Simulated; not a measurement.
ZrSe₂ (CdI2 type)

```yaml
crystal:
  lattice:
    - [3.78852, 0.00000, 0.00000]
    - [-1.89426, 3.28095, 0.00000]
    - [0.00000, 0.00000, 6.18210]
  atoms:
    - { symbol: Zr, position: [0.00000, 0.00000, 0.00000] }
    - { symbol: Se, position: [0.33333, 0.66667, 0.25371] }
    - { symbol: Se, position: [0.66667, 0.33333, 0.74629] }
```

In this cell atom 3 (Se, nearest neighbour Zr at 2.692 Å; its periodic images, 3.8 Å or more away, move with it) is moved by s along Cartesian z, unit vector (0.000, 0.000, 1.000); all other atoms and the cell stay fixed.

All values below come from r2SCAN+rVV10 (plane waves to 500 eV, PAW, scalar-relativistic). k mesh 8×8×5 (Γ-centred), Fermi-Dirac smearing 0.05 eV. Energies are smeared free energies. As the smearing reaches across the gap at some points, energies and forces of such displacements shift with the k mesh and the smearing. ZrSe2 is run without spin polarisation. ZrSe2 was relaxed with its symmetry unable to fall. The zero of ΔE is the undisplaced structure. The last digit holds for this mesh only.

| s (Å) | ΔE (meV/cell) |
|---|---|
| -0.810 | 2201.0 |
| -0.648 | 1524.7 |
| -0.486 | 919.8 |
| -0.324 | 433.3 |
| -0.162 | 113.4 |
| 0.000 | 0.0 |
| 0.162 | 119.4 |
| 0.324 | 487.1 |
| 0.486 | 1107.2 |
| 0.648 | 1967.6 |
| 0.810 | withheld |

Task: Fit a polynomial form (powers 2, 3, 4) to the given rows and predict ΔE at s = 0.810.

Result: Least squares on the 10 given rows: ΔE = (4440)·s² + (809.6)·s³ + (-658.5)·s⁴, in meV/cell with s in Å; root-mean-square residual 1.59 meV/cell. At 0.810 the fit gives 3059.9 meV/cell; the calculation gives 3032.0 meV/cell, so the extrapolation is off by 27.9 (+0.9 %). The quadratic term alone would give 2913.1 meV/cell.

(For displaced atoms, the force is minus the slope of the energy, and its curvature is a force constant, which sets phonon frequencies.)
